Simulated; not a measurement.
A starting guess for Pb:

```yaml
crystal:
  lattice:
    - [0.00000, 2.47500, 2.47500]
    - [2.47500, 0.00000, 2.47500]
    - [2.47500, 2.47500, 0.00000]
  atoms:
    - { symbol: Pb, position: [0.00000, 0.00000, 0.00000] }
```

**Question.** What pressure does DFT-r²SCAN+D4 with PAW potentials find here?

**Answer.** 0.4 GPa.

**Question.** Cell and atoms are relaxed under the start's symmetry. What changes?

**Answer.** The volume grows by 1.0 % and the energy changes by 0 meV/atom; space group Fm-3m. Structure at the end of this first relaxation, on a coarse k-mesh:
```yaml
crystal:
  lattice:
    - [0.00000, 2.48289, 2.48289]
    - [2.48289, 0.00000, 2.48289]
    - [2.48289, 2.48289, 0.00000]
  atoms:
    - { symbol: Pb, position: [0.00000, 0.00000, 0.00000] }
```

Symmetry was held in the r²SCAN+D4 relaxation. The pairwise dispersion correction was not fitted to metals. Spin–orbit coupling is left out wherever it is not named.

Potentials: the later of the program's two PAW sets.
